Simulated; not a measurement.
**Zone-centre phonons of HfGeO3: input and output**

All numbers below come from DFT PBE, scalar-relativistic, plane waves, PAW.

It can be run as:
```bash
dft run input.yaml --threads 1 --pin off --backend cpu --events-out ev --progress --plain --runs-dir out  # memory cap (--max-ram) not shown
```

Input (bare energies are in eV):
```yaml
crystal:
  lattice:
    - [4.1090645758, 0.0, 0.0]
    - [0.0, 4.1090645758, 0.0]
    - [0.0, 0.0, 4.1090645758]
  atoms:
    - { symbol: Hf, position: [0.5, 0.5, 0.5] }
    - { symbol: Ge, position: [0.0, 0.0, 0.0] }
    - { symbol: O, position: [0.5, 0.5, 0.0] }
    - { symbol: O, position: [0.0, 0.5, 0.5] }
    - { symbol: O, position: [0.5, 0.0, 0.5] }
basis:
  ecutwfc: 420
kpoints:
  mp_grid: { grid: [8, 8, 8] }
hamiltonian:
  xc: pbe
scf:
  occupations: { method: fixed }
output:
  eigenvalues: true
phonons:
  method: dfpt
  dielectric: true
  rigid_motions: translations
  eigenvectors: true
```

Results section of the output:
```
--- Phonons (Γ-DFPT): 4 representative perturbations + reference, on 170 of 512 k-points (Σ response iterations 15) ---
  k mesh reduced under 2 symmetry operations, with k and −k counted as one. Each operation leaves every solved perturbation unchanged. A smaller set is not considered because the run solves the response ...
  ASR residual: 2.408e-4 → 0.000e0 eV/Å²; symmetrization residual: 6.063e-6 eV/Å²
  ASR residual per site (eV/Å²): 2.41e-4 3.44e-5 1.40e-4 1.40e-4 1.40e-4
  Γ frequencies (cm⁻¹): -225.44 -225.44 -225.44 -134.01 -134.01 -134.01 0.00 0.00 0.00 143.70 143.70 143.70 604.24 604.24 604.24
  ε∞ (high-frequency dielectric tensor):
        8.275282    -0.000000    -0.000000
       -0.000000     8.275282     0.000000
       -0.000000     0.000000     8.275282
  softest optical mode at Γ: -225.44 cm⁻¹; the repairs (sum rule, projections) moved no ω² at Γ by more than (1.98 cm⁻¹)²
  Born effective charges Z* (e; rows j = field, columns β = displacement):
    site 0:
         5.54228   -0.00000    0.00000
        -0.00000    5.54228    0.00000
         0.00000    0.00000    5.54228
    site 1:
         4.52846    0.00000   -0.00000
         0.00000    4.52846    0.00000
         0.00000    0.00000    4.52846
    site 2:
        -2.66447    0.00000   -0.00000
        -0.00000   -2.66447    0.00000
         0.00000    0.00000   -4.74180
    site 3:
        -4.74180   -0.00000   -0.00000
        -0.00000   -2.66447    0.00000
         0.00000    0.00000   -2.66447
    site 4:
        -2.66447    0.00000   -0.00000
         0.00000   -4.74180    0.00000
        -0.00000    0.00000   -2.66447
  Z* charge neutrality: 1.309e-3 e pre-enforcement
  solved inside a basis spanned on kpoints, on 8×8×8 k-points, its susceptibility summed on 12×12×12: ε∞ is read to err by 2.6e-2, Z* by 2.8e-2 e (field_mesh: kpoints solves on kpoints); Z* is corrected for ...
  optical modes at Γ without the LO–TO term, one row a degenerate level:
      ω (cm⁻¹) modes IR ((D/Å)²/amu)
       -225.44      3           102.4365
       -134.01      3             0.0000
        143.70      3            19.0622
        604.24      3            68.6487
  optical modes at Γ + LO–TO along q̂ = [1.0000, 0.0000, 0.0000]:
      ω (cm⁻¹) modes IR ((D/Å)²/amu)
       -225.44      2            68.2910
       -134.01      3             0.0000
         33.44      1             2.4575
        143.70      2            12.7081
        291.20      1            19.6278
        604.24      2            45.7658
        696.04      1            41.2972
  optical modes at Γ + LO–TO along q̂ = [0.0000, 1.0000, 0.0000]:
      ω (cm⁻¹) modes IR ((D/Å)²/amu)
       -225.44      2            68.2910
       -134.01      3             0.0000
         33.44      1             2.4575
        143.70      2            12.7081
        291.20      1            19.6278
        604.24      2            45.7658
        696.04      1            41.2972
  optical modes at Γ + LO–TO along q̂ = [0.0000, 0.0000, 1.0000]:
      ω (cm⁻¹) modes IR ((D/Å)²/amu)
       -225.44      2            68.2910
       -134.01      3             0.0000
         33.44      1             2.4575
        143.70      2            12.7081
        291.20      1            19.6278
        604.24      2            45.7658
        696.04      1            41.2972
```

Its imaginary modes show that this cell, built by swapping an element in a database structure, isn't a minimum of the energy. Spin–orbit coupling is left out, which matters for heavy elements. The run warned that the force constants aren't converged on this k mesh, so the frequencies and all that is formed from them are rough.

Negative frequencies stand for imaginary ones: the cell is unstable against these modes.

The PBE phonon run behind this took 7.3 min of wall time on one thread (processor not recorded). The program was a development build.
